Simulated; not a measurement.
Formation energies at 0 K from the unnamed program at the PBEsol level (PAW), against the elements in the same set-up, with no fitted corrections:

```csv
phase,ΔH_f (eV/atom)
"YC2, MoSi2 or CaC2 type",-0.218
"Y2C, R-3m (Y on 6c, C on 3a)",-0.326
```

**Question.** Is YC, rock salt stable against these phases and the elements? Estimate its formation energy too.

**Answer.** Its ΔH_f is -0.004 eV/atom. The lowest competing mixture is 0.50 YC2 + 0.50 Y2C (fractions of atoms) at -0.272 eV/atom, so it lies 268 meV/atom above it and would decompose. The full set behind this holds at least three quarters of the ordered compounds of these elements in the selection from the Crystallography Open Database that was checked; others could change the result.

Built on a structure type that need not be the filed one of that space group: YC, rock salt. Standing as an ambient phase not checked: YC, rock salt; YC2, MoSi2 or CaC2 type; Y2C, R-3m (Y on 6c, C on 3a). All cells were relaxed under the symmetry of their starts (and spin orders); stability against distortions was not tested throughout. Rows with no word on spin ran without spin polarisation. Spin–orbit coupling is left out wherever it is not named.

Potentials: the later of the program's two PAW sets.

Formation energies count from the lowest solids of the elements computed at the same level, not from gases.
